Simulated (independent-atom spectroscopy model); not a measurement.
## Li₄NCl: X-ray fluorescence

Material: Li₄NCl, density 1.73 g/cm³ (from a DFT-relaxed cell). Calculated with the Sherman equation for a thick sample under monochromatic light: primary fluorescence only, ideal detector. Only a fixed set of main lines is modelled (Kα, Kβ; from Sc Lℓ, Lη, Lα, Lβ1-4,6,15, Lγ1-3; from Gd Mα and Mβ, which are rough), and Siegbahn partners within 80 eV are merged at their weighted mean. Lines under 1 keV or 0.3 % are left out.

Conditions: 30 keV photons, incidence 45°, take-off 45° from the surface.

```
energy (keV)  assignment  relative intensity  depth (μm)
       2.622    Cl Kα1,2               100.0          28
       2.816    Cl Kβ1,3                 9.8          35
```

The depth is the 1/e sampling depth of each line in this geometry.

No peak is listed for Li, N: its lines are not excited, lie outside the range or fall under the cut.
